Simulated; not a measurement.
According to plane-wave PAW r²SCAN, InSb in the NiAs type structure (P6_3/mmc) relaxes to a = 4.234 Å, c = 7.345 Å. In has 6 nearest neighbours from 3.06 Å (octahedral); Sb has 6 nearest neighbours from 3.06 Å (trigonal prismatic). Its formation energy from the elements is -0.018 eV/atom, with no fitted shifts.

Electronic character: metallic (no gap). Gap from r²SCAN with spin–orbit coupling: none (metallic).

An equation-of-state fit gives a bulk modulus of 528 kbar. The relaxed-ion elastic constants in GPa are C11 = 67.7, C12 = 43.5, C13 = 42.3, C33 = 88.9, C44 = 22.3. The elastic constants imply a Debye temperature near 172 K. Bader charges are In +0.49, Sb -0.49 e.

The start of the workflow was typed in or built on a structure type; neither database checked (COD, Materials Project) lists it. It is not the phase usual at ambient conditions (space group No. 216). The r²SCAN relaxation kept the symmetry of its start; its stability against distortions is not shown here. As this level gives no gap, shear constants depend on the k-mesh and smearing (Fermi–Dirac, 0.1 eV here). The references are the lowest solids computed at this level, not always the standard phases. Spin–orbit coupling is left out wherever it is not named.

Potentials: the later of the program's two PAW sets.
